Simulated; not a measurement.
An input:

Input:
```yaml
crystal:
  lattice:
    - [3.9797660384, 0.0, 0.0]
    - [0.0, 3.9797660384, 0.0]
    - [0.0, 0.0, 3.9797660384]
  atoms:
    - { symbol: Sn, position: [0.0, 0.0, 0.0] }
    - { symbol: Pt, position: [0.5, 0.5, 0.0] }
    - { symbol: Pt, position: [0.0, 0.5, 0.5] }
    - { symbol: Pt, position: [0.5, 0.0, 0.5] }
kpoints:
  mp_grid: { grid: [10, 10, 10] }
  band_path:
    path:
      - [[0.0, 0.0, 0.0], [0.0, 0.5, 0.0], [0.5, 0.5, 0.0], [0.0, 0.0, 0.0], [0.5, 0.5, 0.5], [0.0, 0.5, 0.0]]  # Γ-X-M-Γ-R-X
      - [[0.5, 0.5, 0.5], [0.5, 0.5, 0.0]]  # R-M
    npoints: 18
basis: { xc_grid: 2 }
hamiltonian:
  xc: lda
  pseudopotentials: { kind: paw }
scf:
  n_extra_bands: 8
  convergence: { dr2_threshold: 0.0000000001 }
  occupations: { method: gaussian, width: 0.1 }
checkpoint: { write: metal.run }
output:
  forces: true
  stress: true
  eigenvalues: true
  cutoff_correction: 700 eV
  dos:
    e_range: [-15.0, 12.0]
    de: 0.05
    nscf_kmesh: { grid: [16, 16, 16] }
    projected: { site_lists: { cell: [Pt, Sn] } }
```

**Question.** How many symmetry operations and irreducible k-points will the run report?

**Answer.** 48 operations, 56 of 1000 k-points.

**Question.** With a cutoff of 420 eV, how many plane waves at Γ?

**Answer.** 1237.

It took around 40 core-seconds (rough) on shared server cores.

Space group Pm-3m (Cu3Au type). The workflow started from a Materials Project entry (that database holds measured and hypothetical structures alike); the Crystallography Open Database files this formula in space group No. 221, but the cells were not matched. Whether it is the stable phase at ambient conditions was not checked. Symmetry was held in the LDA relaxation; of distortions, only those at the zone centre were tested. No spin polarisation was allowed. Spin–orbit coupling is left out wherever it is not named.

Potentials: the later of the program's two PAW sets.

The program is a plane-wave DFT code.
